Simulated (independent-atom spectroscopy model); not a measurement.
Calculated for a thin film: kinematic factor at the mean atomic weight, Rutherford cross section in the laboratory frame with L'Ecuyer screening, area = atoms × cross section. Energy loss, isotope splitting and nuclear resonances are left out, resolution is ideal, and atoms about as light as the ion give no peak. Conditions: 1 MeV ⁴He ions, scattering angle 165°.

Problem. Every element of the compound shows at least one peak. Which elements are present, and in what ratio?

| energy (keV) | relative intensity |
| --- | --- |
| 780 | 20.5 |
| 805 | 100.0 |
| 841 | 78.0 |

In this model the signal per atom, relative to the largest, is 0.526 for the peak at 780, 0.641 for the peak at 805, 1.00 for the peak at 841.

Solution. Zr₂CuGe₄. Assignments: 780 Cu, 805 Ge, 841 Zr. Intensity over signal per atom gives Cu 20.5/0.526 ≈ 39, Ge 100.0/0.641 ≈ 160, Zr 78.0/1.00 ≈ 78, in the ratio 1 : 4 : 2.
